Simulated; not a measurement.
MgF$_{2}$ (rutile, space group No. 136) under volume change, PBE in a plane-wave PAW code, shape and atoms relaxed at each volume.

```tsv
V (Å³/atom)	E − E(relaxed) (meV/atom)	P (GPa)	gap on the k-mesh (eV)
10.361	31.2	10.63	7.47
10.703	?	?	?
11.044	?	?	?
11.386	0.0	0.02	6.83
11.727	2.7	-2.49	6.64
12.069	10.3	-4.59	6.47
12.411	22.0	-6.33	6.31
```

Complete the blanks.


- 11.044, E − E(relaxed) (meV/atom): 3.1
- 11.044, P (GPa): 2.99
- 11.044, gap on the k-mesh (eV): 7.03
- 10.703, E − E(relaxed) (meV/atom): 13.1
- 10.703, P (GPa): 6.49
- 10.703, gap on the k-mesh (eV): 7.24

What does a third-order Birch–Murnaghan fit give for V₀, B₀ and B′?

V₀ = 11.39 Å³/atom, B₀ = 90.2 GPa, B′ = 4.7.

How does the gap respond to pressure near equilibrium?

dE_g/d ln V ≈ -6.4 eV, so dE_g/dP = −(dE_g/d ln V)/B₀ ≈ 71 meV/GPa (for the gap sampled on this mesh).

Space group P4_2/mnm (rutile). The cell was relaxed with PBE under the symmetry of its start.

Potentials: the earlier of the program's two PAW sets.
